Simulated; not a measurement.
Unnamed-code input:

Unnamed-code input:
```yaml
crystal:
  lattice:
    - [3.8715788012, 0.0, 0.0]
    - [0.0, 3.8715788012, 0.0]
    - [0.0, 0.0, 3.8715788012]
  atoms:
    - { symbol: Nb, position: [0.0, 0.0, 0.0] }
    - { symbol: Ru, position: [0.0, 0.5, 0.5] }
    - { symbol: Ru, position: [0.5, 0.0, 0.5] }
    - { symbol: Ru, position: [0.5, 0.5, 0.0] }
kpoints:
  mp_grid: { grid: [11, 11, 11] }
  band_path:
    path:
      - [[0.0, 0.0, 0.0], [0.0, 0.5, 0.0], [0.5, 0.5, 0.0], [0.0, 0.0, 0.0], [0.5, 0.5, 0.5], [0.0, 0.5, 0.0]]  # Γ-X-M-Γ-R-X
      - [[0.5, 0.5, 0.5], [0.5, 0.5, 0.0]]  # R-M
    npoints: 18
hamiltonian:
  xc: r2scan
  pseudopotentials: { kind: paw }
scf:
  n_extra_bands: 8
  convergence: { dr2_threshold: 0.0000000001 }
  occupations: { method: gaussian, width: 0.1 }
checkpoint: { write: metal.run }
output:
  forces: true
  stress: true
  eigenvalues: true
  cutoff_correction: 700 eV
  dos:
    e_range: [-15.0, 12.0]
    de: 0.05
    nscf_kmesh: { grid: [16, 16, 16] }
    projected: { site_lists: { cell: [Nb, Ru] } }
```

Output (shortened):

```
Pseudopotentials: kind: paw
Pseudopotential: Nb, paw, valence charge 13
Pseudopotential: Ru, paw, valence charge 16
Functional definition: r2SCAN
Crystal: 4 atoms, lattice volume = 58.032 Å³
Basis set: ecut = 500 eV, 1419 PW (Γ), exchange–correlation on 120×120×120 points (64 copies of the dense FFT grid, shifted against one another)
Bands: 39, of which v1, the nominal top of the filled ones, is band 31 counted from 1 (30 counted from 0)
Symmetry: 48 space group operations
Space group: Pm-3m (ITA 221), of the structure as read, at distance tolerance 3.9e-5 Å
k-points: 56 of 1331
PAW frozen core: Nb, regenerated for the run's functional
PAW frozen core: Ru, regenerated for the run's functional
Initial wavefunctions: pseudopotential atomic-orbital guess
Eigensolver: davidson
Functional: x = r2scan, c = r2scan; τ floored in thin density (d = 2e-4 eV/Å³)
SCF iter   1: F=—  HF=-22236.353839 eV  |F-HF|=—  |Δ(HF+E_count)|=         —  Δρ=1.36e-2  dr2=1.34e-1  dr2_τ=4.39e-2  ethr=1.77e-3  ⟨swp⟩=5.4  Hψ=7476  notcnv=0
all-band conjugate gradients solve this SCF's bands
preconditioner: auto → Kerker (q_TF=auto, 2.751 Å⁻¹)
SCF iter   2: F=—  HF=-22236.355275 eV  |F-HF|=—  |Δ(HF+E_count)|=   1.44e-3  Δρ=6.42e-3  dr2=8.40e-3  dr2_τ=6.47e-3  ethr=2.20e-4  ⟨swp⟩=1.8  Hψ=2751  notcnv=0  defer=54
SCF iter   3: F=—  HF=-22236.356230 eV  |F-HF|=—  |Δ(HF+E_count)|=   9.55e-4  Δρ=3.21e-3  dr2=2.57e-3  dr2_τ=1.63e-4  ethr=1.38e-5  ⟨swp⟩=2.2  Hψ=3532  notcnv=0  defer=54
SCF iter   4: F=—  HF=-22236.356432 eV  |F-HF|=—  |Δ(HF+E_count)|=   2.02e-4  Δρ=4.76e-4  dr2=7.14e-5  dr2_τ=6.86e-6  ethr=4.22e-6  ⟨swp⟩=2.4  Hψ=3396  notcnv=0  defer=54
SCF iter   5: F=—  HF=-22236.356463 eV  |F-HF|=—  |Δ(HF+E_count)|=   3.14e-5  Δρ=9.63e-5  dr2=6.03e-6  dr2_τ=1.27e-6  ethr=1.17e-7  ⟨swp⟩=2.0  Hψ=3315  notcnv=0  defer=54
SCF iter   6: F=—  HF=-22236.356463 eV  |F-HF|=—  |Δ(HF+E_count)|=   3.30e-7  Δρ=2.35e-5  dr2=3.13e-7  dr2_τ=1.85e-8  ethr=9.89e-9  ⟨swp⟩=2.6  Hψ=3520  notcnv=0  defer=54
SCF iter   7: F=—  HF=-22236.356462 eV  |F-HF|=—  |Δ(HF+E_count)|=   7.79e-7  Δρ=8.56e-6  dr2=6.78e-8  dr2_τ=3.60e-9  ethr=5.13e-10  ⟨swp⟩=2.0  Hψ=2951  notcnv=0  defer=54
SCF iter   8: F=—  HF=-22236.356462 eV  |F-HF|=—  |Δ(HF+E_count)|=   2.68e-8  Δρ=2.14e-6  dr2=1.70e-9  dr2_τ=1.61e-10  ethr=1.11e-10  ⟨swp⟩=2.0  Hψ=2942  notcnv=0  defer=54
SCF iter  10: F=-22236.356462 eV  HF=-22236.356462 eV  |F-HF|=2.18e-11  |Δ(HF+E_count)|=  4.73e-11  Δρ=1.12e-7  dr2=1.09e-11  dr2_τ=2.78e-13  ethr=1.00e-12  ⟨swp⟩=7.1  Hψ=8239  notcnv=0
SCF 1 converged in 10 iterations: F = -22236.356462 eV  dr2 = 1.09e-11
NSCF: frozen V_eff on 110 k-points
NSCF: frozen V_eff on 165 k-points
SCF converged after 10 iterations
Free energy (F): -22236.356462 eV
Harris-Foulkes:  -22236.356462 eV  (|F-HF|=2.18e-11)
Internal energy: -22236.335977 eV  (E = F + TS)
E sigma→0 (E₀):  -22236.346219 eV
Entropy (-TS):   -0.020485 eV (-5.121 meV/atom)
Estimated correction to a cutoff of 700 eV: -0.010421 eV
Fermi energy:    21.792741 eV
--- Per-component energies (eV) ---
  E_band       = -293.871925
  E_kinetic    = 1939.919495
  E_local      = -4605.013409  (includes V_loc(G=0)·N_el)
  E_nonlocal   = 1147.920855
  E_hartree    = 1492.759749
  E_xc         = -723.532784
  E_vxc        = -1039.325169  (∫ρ·V_xc dr)
  E_paw        = -13527.382317  (= ΣΔE_a)
  E_vpaw       = -794.388099  (= ΣTr[D̂ρ^β])
  E_aug_tail   = 0.000293  (compensation charges beyond the density's cutoff)
  E_vtau       = 71.494519  (kinetic-family band-sum trace: ∫τ·v_τ [+ j·A + Jᵃ·Aᵃ] dr)
  E_ewald      = -7959.882561
  E_core_change = -1.125298  (= ΣΔE_core)
  E_smearing   = -0.020485  (= −TS)
  E_closure    = 0.000000  (closes the sum)
  Σ components = -22236.356462   (vs F -22236.356462, Δ=0.00e0)
  [band-id]    e_kinetic+e_local+e_nonlocal+2·e_hartree+e_vxc+e_vpaw+e_augmentation_tail+e_vtau = -293.872017   (vs E_band -293.871925, Δ=-9.18e-5)
--- Forces (eV/Å), atoms counted from 1 ---
  atom   1  Nb     0.00000000     0.00000000     0.00000000
  atom   2  Ru     0.00000000     0.00000000     0.00000000
  atom   3  Ru     0.00000000     0.00000000     0.00000000
  atom   4  Ru     0.00000000     0.00000000     0.00000000
  max |Σ_I F_I| component: 0.0 eV/Å
--- Stress (GPa, compression-positive) ---
       -0.000111       0.000000       0.000000
        0.000000      -0.000111       0.000000
        0.000000       0.000000      -0.000111
  P = ⅓ Tr σ = -0.0001 GPa (-0.001 kbar)
  The stress holds the Pulay correction. Without it, at fixed plane waves, as pw.x and ABINIT print it: P = -0.1072 GPa
  The stress includes an estimate of the error left by incomplete SCF convergence (largest component 0.0001 GPa).
--- Band table (eV; the first three rows and the last of 56) ---
  k-point 0: bands = ["-52.8708", "-52.7177", "-52.7177", "-34.8450", "-22.3529", "-22.3529", "-22.3529", "-21.9373", "-21.9373", "-21.9373", "-21.7231", "-21.7231", "-21.7231", "-10.1785", "-10.1785", "-10.1785", "14.2121", "15.8106", "15.8106", "15.9684", "16.3992", "16.3992", "16.3992", "19.8850", "19.8850", "19.8850", "22.2597", "22.2597", "23.6707", "24.1921", "24.1921", "24.1921", "25.6163", "25.6163", "25.9227", "25.9227", "25.9227", "26.6499", "26.6499"]
  k-point 1: bands = ["-52.8680", "-52.7205", "-52.7177", "-34.8452", "-22.3454", "-22.3454", "-22.3404", "-21.9397", "-21.9397", "-21.9383", "-21.7362", "-21.7283", "-21.7283", "-10.1865", "-10.1806", "-10.1806", "14.3347", "15.8930", "15.9055", "16.0481", "16.4526", "16.4873", "16.4873", "19.7904", "19.9472", "19.9472", "22.1564", "22.2796", "23.5593", "23.6551", "23.6551", "24.1925", "25.1737", "25.5156", "25.5599", "25.5599", "25.8381", "26.6410", "27.3944"]
  k-point 2: bands = ["-52.8600", "-52.7284", "-52.7176", "-34.8458", "-22.3239", "-22.3239", "-22.3038", "-21.9476", "-21.9476", "-21.9411", "-21.7741", "-21.7422", "-21.7422", "-10.2076", "-10.1861", "-10.1861", "14.6908", "16.1189", "16.1791", "16.2817", "16.6107", "16.7496", "16.7496", "19.5241", "20.1273", "20.1273", "21.8650", "22.3286", "22.6166", "22.6166", "23.2278", "24.1797", "24.1935", "24.9612", "24.9612", "25.2655", "25.4580", "26.6187", "28.6438"]
  k-point 55: bands = ["-52.7697", "-52.7666", "-52.7666", "-34.8413", "-22.5518", "-22.2898", "-22.2898", "-22.2898", "-21.7635", "-21.7635", "-21.7275", "-21.7275", "-21.7266", "-10.2081", "-10.2045", "-10.2045", "16.1691", "16.2097", "16.2097", "16.4569", "19.3717", "19.3717", "19.4694", "19.7162", "19.8410", "19.8410", "20.2237", "20.2237", "22.5077", "22.7233", "22.7233", "23.1654", "23.7127", "24.1531", "24.1531", "25.3610", "25.3610", "25.7009", "25.9500"]
  band table: 39 of 39 bands, residual norms ≤ 1.0e-3 eV
```

Cost: around 29 core-seconds (rough) on shared cores.

The first step of the workflow began from a Materials Project structure, measured or hypothetical; the Crystallography Open Database copy checked does not list it. With Nb and Ru taken as one species the cell has the higher symmetry Fm-3m, so it may be an ordered model of a mixed-site phase. Its standing as an ambient phase is unchecked. The cell was relaxed with r²SCAN under the symmetry of its start; its stability against distortions is not shown here. The run is not spin-polarised. Scalar-relativistic: spin–orbit coupling is off unless named, which matters more the heavier the elements.

Potentials: the later of the program's two PAW sets.

The unnamed code is a plane-wave DFT program.
